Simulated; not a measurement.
WS$_{2}$:
```xyz
6
Lattice="3.2002 0.0000 0.0000 0.0000 5.7205 0.0000 0.0000 0.0000 33.0000" Properties=species:S:1:pos:R:3 pbc="T T F"
W      2.4001     1.1366    16.5713
W      0.8000     4.5839    16.4287
S      0.8000     0.4840    18.2443
S      2.4001     3.3173    17.8294
S      2.4001     5.2364    14.7557
S      0.8000     2.4032    15.1706
```
Free-standing layer in the xy plane with vacuum along z and no interaction between images.

Relaxed with PBE. Special points in fractions of this cell's reciprocal vectors: Γ (0.000, 0.000, 0.000); X (0.500, 0.000, 0.000); S (0.500, 0.500, 0.000); Y (0.000, 0.500, 0.000).

### Question
List the band energies nearest the Fermi level at these points for PBE in a plane-wave PAW code.

### Answer
In eV from the Fermi level; about four levels below and three above (degenerate sets whole), none deeper than 8.9 eV; points with the same levels are listed once.

| k | below | above |
|---|---|---|
| Γ | -1.26 -0.48 -0.37 -0.04 | 0.14 0.95 2.25 |
| X | -2.10 -2.10 -1.25 -1.25 | 2.50 2.50 2.67 2.67 |
| S | -2.13 -2.13 -0.94 -0.94 | 2.36 2.36 3.16 3.16 |
| Y | -1.24 -1.22 -0.92 -0.60 | 0.16 0.40 2.52 |

Space group P2_1/m (1T′-type). The layer was typed in or built on a layer type; whether it exists free-standing was not checked. Symmetry was held in the PBE relaxation; its stability against distortions is not shown here. No spin polarisation was allowed. Scalar-relativistic: spin–orbit coupling is off unless named, which matters more the heavier the elements.

Potentials: the later of the program's two PAW sets.
